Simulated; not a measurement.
**CmPt2 in the MgCu2-type structure**

Level of theory: DFT, PBE, scalar-relativistic, collinear spin; plane waves to 420 eV with PAW datasets, Γ-centred 8×8×8 mesh, 0.05 eV Gaussian smearing; PAW files: the program's generated set soft_2.

```cif
data_structure
_symmetry_space_group_name_H-M 'P 1'
_symmetry_Int_Tables_number 1
_cell_length_a 5.4752
_cell_length_b 5.4752
_cell_length_c 5.4752
_cell_angle_alpha 60.000
_cell_angle_beta 60.000
_cell_angle_gamma 60.000
_cell_volume 116.06
loop_
_atom_site_label
_atom_site_type_symbol
_atom_site_fract_x
_atom_site_fract_y
_atom_site_fract_z
_atom_site_occupancy
Cm1 Cm 0.75000 0.75000 0.75000 1
Cm2 Cm 0.50000 0.50000 0.50000 1
Pt1 Pt 0.12500 0.12500 0.12500 1
Pt2 Pt 0.62500 0.12500 0.12500 1
Pt3 Pt 0.12500 0.62500 0.12500 1
Pt4 Pt 0.12500 0.12500 0.62500 1
```

The start was a prototype's sites filled with these elements; the Crystallography Open Database holds the compound in this structure.

Magnetic state: antiferromagnetic, site spin moments Cm 6.69, -6.69 μB.

Cell and atoms are those of this level's equilibrium.

Path: Γ–X–U | K–Γ–L–W–X, with Γ = (0.000, 0.000, 0.000), X = (0.500, 0.000, 0.500), U = (0.625, 0.250, 0.625), K = (0.375, 0.375, 0.750), L = (0.500, 0.500, 0.500), W = (0.500, 0.250, 0.750) in reciprocal vectors of the calculation's cell.

Q: Is it a metal or an insulator, and if it has a gap, where are the band edges on this path?

A: A metal: bands cross the Fermi level.

Levels between -6 and 6 eV from the Fermi level at the path's named points (both spins alike):
```tsv
point	below E_F (eV)	above E_F (eV)
Γ	-5.93 -5.93 -5.93 -4.73 -4.73 -4.15 -4.15 -4.15 -2.93 -2.92 -2.92 -2.92 -2.90 -2.90 -2.90 -1.84 -1.84 -1.84 -1.78 -1.78 -1.78 -1.74 -1.74 -0.93 -0.93	0.14 0.14 0.14 0.16 0.49 0.49 0.49 1.02 1.02 1.02 1.06 1.06 1.06 1.36 2.58 2.58 2.58
X	-4.66 -4.66 -4.44 -4.43 -4.43 -4.35 -3.75 -3.74 -3.64 -3.64 -3.62 -3.52 -3.51 -3.51 -3.19 -3.19 -2.81 -2.74 -2.65 -2.52 -2.52 -2.44 -2.44 -1.65 -1.64 -1.64 -1.62 -0.28 -0.14	0.79 0.86 0.86 1.12 1.12 1.13 1.18 2.37 2.37 2.73 2.73 3.31 3.78 4.98 5.82 5.82 5.92
U and K	-5.80 -5.05 -4.83 -4.71 -4.50 -4.48 -4.29 -4.24 -4.04 -3.87 -3.61 -3.48 -3.44 -3.15 -3.14 -3.00 -2.95 -2.79 -2.76 -2.65 -2.51 -2.46 -2.26 -2.23 -1.93 -1.92 -1.47 -1.12 -0.35	0.23 0.80 0.84 0.95 0.98 1.11 1.11 1.31 1.91 2.29 2.52 2.88 3.06 4.20 4.88 4.96 5.89
L	-5.46 -5.39 -5.39 -5.34 -4.71 -4.12 -4.12 -3.86 -3.66 -3.66 -3.63 -3.55 -3.55 -3.06 -3.06 -3.04 -2.88 -2.79 -2.79 -2.77 -2.71 -2.71 -1.81 -1.81 -1.74 -1.45 -1.45	0.06 0.46 0.46 0.49 0.84 1.07 1.07 1.10 1.46 1.46 1.73 1.91 1.91 2.25 2.25 3.05 5.82
W	-5.00 -4.94 -4.69 -4.67 -4.42 -4.41 -3.95 -3.88 -3.75 -3.70 -3.48 -3.44 -3.42 -3.35 -2.93 -2.91 -2.83 -2.74 -2.59 -2.55 -2.44 -2.26 -2.21 -2.09 -1.93 -1.20 -1.11 -0.13 -0.12	0.82 0.84 0.98 0.99 1.00 1.11 1.17 2.21 2.23 2.38 2.48 3.85 4.27 4.89 5.34 5.50 5.51
```

Without a U the 5f levels of Cm lie too near the Fermi level, so their share of the states there, and what hangs on it, is overstated. Spin–orbit coupling, which matters for such heavy elements, is left out. The run wasn't fully tested for a lower electronic state. Site moments are of spin, integrated over atomic spheres. The relaxed cell is 5 % larger in volume than the cell of this structure in the Crystallography Open Database (18.47 Å³/atom, 1973).

The run behind this (6 atoms in its input, 2 SCF iterations) took 3.2 min of wall time on 4 threads of Arm Neoverse N1, with a peak memory of 1.4 GiB. Launch command: `dft run input.yaml --threads 4 --pin off --max-ram 8192MiB --backend cpu --events-out ev --progress --plain --runs-dir out`. The host was shared, and the program was a development build.
